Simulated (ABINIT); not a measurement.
ABINIT input for Li₆Br₃N, PBE with JTH PAW datasets:

```
pp_dirpath "./pseudo"
pseudos "Li.GGA_PBE-JTH.xml, Br.GGA_PBE-JTH.xml, N.GGA_PBE-JTH.xml"

acell 3*1.0 angstrom
rprim
    0.000000000000     4.522310000000     4.522310000000
    4.522310000000     0.000000000000     4.522310000000
    4.522310000000     4.522310000000     0.000000000000
ntypat 3
znucl 3 35 7
natom 10
typat 1 1 1 1 1 1 2 2 2 3
xred
    0.712450000000     0.712450000000     0.287550000000
    0.287550000000     0.287550000000     0.712450000000
    0.287550000000     0.712450000000     0.712450000000
    0.712450000000     0.287550000000     0.287550000000
    0.712450000000     0.287550000000     0.712450000000
    0.287550000000     0.712450000000     0.287550000000
    0.250000000000     0.250000000000     0.250000000000
    0.750000000000     0.750000000000     0.750000000000
    0.000000000000     0.000000000000    -0.000000000000
    0.500000000000     0.500000000000     0.500000000000
tolsym 1e-5
chksymtnons 0
chkprim 0

ecut 25
pawecutdg 50
pawovlp 20
ngkpt 5 5 5
nshiftk 1
shiftk 0 0 0
nband 25
occopt 7
tsmear 0.001
diemac 8
tolvrs 1e-10
nstep 90

nucefg 2
quadmom 0.0401 0.313 0.0204
nucfc 1
prtwf 0
prtden 0
prteig 0
prtebands 0
prtgsr 0
```

The geometry is a computed Materials Project entry, not a measured one. It is Li6Br3N in Fm-3m; whether this form has been observed was not checked. Stability against distortions was not tested. Forces on the atoms reach 0.15 eV/Å at this level.

Each row changes or adds one setting. The quadmom values are sizes without sign and don't touch the SCF cycle. The limit is 90 steps. Cost ratios are rough, from a shared machine.  

Task: Which of these changes costs the most SCF steps: diemac = 1000; diemac = 16; diemac = 4; diemix = 0.2; diemix = 1.0; iscf = 13; iscf = 2; iscf = 3; kptopt = 3; nline = 1?

Result: iscf = 2, with 90 steps against 17 and no convergence.

| setting typed | SCF steps | k-points | converged | rough cost ratio |
|---|---|---|---|---|
| as in the input | 17 | 10 | yes | about 1 |
| diemac = 1000 | 18 | 10 | yes | about 1 |
| diemac = 16 | 18 | 10 | yes | about 1 |
| diemac = 4 | 17 | 10 | yes | about 1 |
| diemix = 0.2 | 34 | 10 | yes | 2 |
| diemix = 1.0 | 18 | 10 | yes | about 1 |
| iscf = 13 | 22 | 10 | yes | about 1 |
| iscf = 2 | 90 | 10 | no | 4 |
| iscf = 3 | 27 | 10 | yes | about 1 |
| kptopt = 3 | 18 | 125 | yes | 10 |
| nline = 1 | 63 | 10 | yes | about 1 |
